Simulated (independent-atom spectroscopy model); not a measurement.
**PrCo₁₂B₆: ion backscattering**

Material: PrCo₁₂B₆, density 8.043 g/cm³ (from a DFT-relaxed cell). Calculated for a thin film: kinematic factor at the mean atomic weight, Rutherford cross section in the laboratory frame with L'Ecuyer screening, area = atoms × cross section. Energy loss, isotope splitting and nuclear resonances are left out, resolution is ideal, and atoms about as light as the ion give no peak.

Conditions: 1.5 MeV ⁴He ions, scattering angle 160°.

| energy (keV) | assignment | relative intensity | kinematic factor | cross section (b/sr) |
| --- | --- | --- | --- | --- |
| 331 | B | 1.3 | 0.2209 | 0.0463 |
| 1152 | Co | 100.0 | 0.7681 | 1.76 |
| 1343 | Pr | 39.7 | 0.8956 | 8.38 |

Question: How do the shares of the listed intensity compare with the atomic fractions?

Answer: Co: 70.9 % of the intensity, 63.2 % of the atoms; Pr: 28.1 % of the intensity, 5.3 % of the atoms; B: 0.9 % of the intensity, 31.6 % of the atoms. The Rutherford cross section grows roughly as Z².
